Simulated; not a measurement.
P2Ru in space group Pnnm (No. 58; P on 4g, Ru on 2a), plane-wave PAW PBEsol. The conduction-band minimum lies on the Γ–Z line, 45 % of the way from Γ, with 2 equivalent valleys. Second derivatives d²E/dk² of the lowest band at one valley (eV·Å²), along Cartesian directions:

```json
[
 {"direction": "[100]", "d²E/dk²": "19.99"},
 {"direction": "[010]", "d²E/dk²": "4.297"},
 {"direction": "[001]", "d²E/dk²": "9.985"},
 {"direction": "[110]", "d²E/dk²": "12.13"},
 {"direction": "[101]", "d²E/dk²": "14.99"},
 {"direction": "[011]", "d²E/dk²": "7.143"}
]
```

Question: Find the principal effective masses, the density-of-states mass and the conductivity mass.

Answer: Off-diagonal terms follow from H_xy = H[110] − (H_xx + H_yy)/2, and m*/mₑ = 7.620 eV·Å² over each eigenvalue: 0.38, 0.76, 1.8. One valley's DOS mass (m₁m₂m₃)^(1/3) = 0.80, conductivity mass 3/(Σ 1/mᵢ) = 0.67 mₑ.

Question: What effective density of states Nc follows at 300 K for parabolic valleys?

Answer: Nc = 2.509e19 × 2 × (0.80)^(3/2) ≈ 3.6e19 cm⁻³.

The first step of the workflow began from a Materials Project structure, measured or hypothetical; the Crystallography Open Database files this formula in space group No. 58, but the cells were not matched. Whether it is the stable phase at ambient conditions was not checked. The PBEsol relaxation kept the symmetry of its start; its stability against distortions is not shown here. The run is not spin-polarised. Spin–orbit coupling is left out wherever it is not named.

Potentials: the later of the program's two PAW sets.

Edges and masses are those of Kohn–Sham bands, whose gap is no quasiparticle gap.
